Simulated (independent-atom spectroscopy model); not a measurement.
Calculated for a thin film: kinematic factor at the mean atomic weight, Rutherford cross section in the laboratory frame with L'Ecuyer screening, area = atoms × cross section. Energy loss, isotope splitting and nuclear resonances are left out, resolution is ideal, and atoms about as light as the ion give no peak. Conditions: 1 MeV ⁴He ions, scattering angle 170°.

Question: Which composition gives this spectrum?

| energy (keV) | relative intensity |
| --- | --- |
| 214 | 2.2 |
| 763 | 84.4 |
| 893 | 100.0 |

In this model the signal per atom, relative to the largest, is 0.00550 for the peak at 214, 0.211 for the peak at 763, 1.00 for the peak at 893.

A. Pr₅Co₂B₆
B. PrCo₄B₄
C. Pr₂Co₇B₃
D. Pr₅Co₁₉B₆

Answer: B. Assignments: 214 B, 763 Co, 893 Pr. Intensity over signal per atom gives B 2.2/0.00550 ≈ 400, Co 84.4/0.211 ≈ 400, Pr 100.0/1.00 ≈ 100, in the ratio 4 : 4 : 1.
